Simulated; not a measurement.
**BiAu2, a database entry at a rescaled volume**

```
CELL_PARAMETERS angstrom
0.00000 4.00428 4.00428
4.00428 0.00000 4.00428
4.00428 4.00428 0.00000
ATOMIC_POSITIONS crystal
Bi 0.00000 0.00000 0.00000
Bi 0.25000 0.25000 0.25000
Au 0.62500 0.62500 0.62500
Au 0.12500 0.62500 0.62500
Au 0.62500 0.62500 0.12500
Au 0.62500 0.12500 0.62500
```

Method: PBE, no spin polarisation; PAW, plane waves to 420 eV, 7×7×7 Γ-centred mesh, fermi-dirac occupations (width 0.1 eV), atoms fixed.

(1) What does the stress say?

(2) Is it stable against the elements?

(3) Give the Bader charges.

(4) Describe some of the short contacts.

(5) Metal or insulator?

Origin: a database entry at a rescaled volume.

Answers

(1) The pressure is 3.1 GPa (compression positive), so with the atoms held at these fractions the cell would first expand.

(2) -0.05 eV an atom against the elements' usual phases (free molecules for gases, crystals otherwise, with no correction for O₂ or N₂), so it is bound against them; other compounds may still compete. Relaxing would lower it.

(3) Bader charges in e: Bi +0.59, Au -0.29. In the mean Bi gives up most and Au takes most.

(4) Au–Au at 2.83 Å: least valence density 0.32 e/Å³ and ELF 0.24 there. Bi–Au at 3.32 Å: least valence density 0.15 e/Å³ and ELF 0.18 there. Bi–Bi at 3.47 Å: least valence density 0.13 e/Å³ and ELF 0.23 there. These are pseudo-fields; inside the PAW spheres they differ from the all-electron ones.

(5) It is a metal, with about 1.2 states/eV a cell as the mean within 0.25 eV of the Fermi level, mostly Bi p (58 %), Au d (14 %) and Au s (13 %).

Timing: the run behind this (6 atoms in its input) took 51 s of wall time on one thread (processor not recorded). The program was a development build.
